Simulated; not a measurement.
A starting guess for Bi2Te3:

```xyz
5
Lattice="5.0671 0.0000 0.0000 -2.5335 4.3882 0.0000 0.0000 0.0000 7.8953" Properties=species:S:1:pos:R:3 pbc="T T T"
Bi     0.0000     2.9255     1.9478
Bi     2.5335     1.4627     5.9475
Te     0.0000     0.0000     0.0000
Te     0.0000     2.9255     5.1082
Te     2.5335     1.4627     2.7870
```

Question: What pressure and largest force component does plane-wave PAW PBEsol find here?

Answer: 0.0 GPa and 0.60 eV/Å.

Question: Cell and atoms are relaxed under the start's symmetry. What changes?

Answer: The volume shrinks by 1.7 % and the energy changes by -226 meV/atom; space group P-3m1. Structure at the end of this first relaxation, on a coarse k-mesh:
```xyz
5
Lattice="4.3459 0.0000 0.0000 -2.1730 3.7637 0.0000 0.0000 0.0000 10.5517" Properties=species:S:1:pos:R:3 pbc="T T T"
Bi     0.0000     2.5091     2.0261
Bi     2.1730     1.2546     8.5256
Te     0.0000     0.0000     0.0000
Te     0.0000     2.5091     6.7881
Te     2.1730     1.2546     3.7635
```

The cell is a constructed one: a structure type filled with these elements; neither database checked (COD, Materials Project) lists it. It is not the phase usual at ambient conditions (space group No. 166). Symmetry was held in the PBEsol (later HSE06) relaxation; its stability against distortions is not shown here. Scalar-relativistic: spin–orbit coupling is off unless named, which matters more the heavier the elements.

Potentials: the later of the program's two PAW sets.
